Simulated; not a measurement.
A starting guess for NiGe:

```yaml
crystal:
  lattice:
    - [2.88145, 0.00000, 0.00000]
    - [0.00000, 2.88145, 0.00000]
    - [0.00000, 0.00000, 2.88145]
  atoms:
    - { symbol: Ni, position: [0.00000, 0.00000, 0.00000] }
    - { symbol: Ge, position: [0.50000, 0.50000, 0.50000] }
```

Spin-polarised; directions of the starting spins, atom by atom: ↑ 0.

### Question
What pressure does the unnamed program at the PBEsol level (PAW) find here?

### Answer
9.1 GPa.

### Question
Cell and atoms are relaxed under the start's symmetry. What changes?

### Answer
The volume grows by 5.1 % and the energy changes by -17 meV/atom; space group Pm-3m. Structure at the end of this first relaxation, on a coarse k-mesh:
```yaml
crystal:
  lattice:
    - [2.92990, 0.00000, 0.00000]
    - [0.00000, 2.92990, 0.00000]
    - [0.00000, 0.00000, 2.92990]
  atoms:
    - { symbol: Ni, position: [0.00000, 0.00000, 0.00000] }
    - { symbol: Ge, position: [0.50000, 0.50000, 0.50000] }
```

The cell is a constructed one: a structure type filled with these elements; neither database checked (COD, Materials Project) lists it. COD files the formula under space group No. 62. Its standing as an ambient phase is unchecked. The PBEsol relaxation kept the symmetry of its start; its stability against distortions is not shown here. The workflow began spin-polarised and lost its moments.

Potentials: the later of the program's two PAW sets.
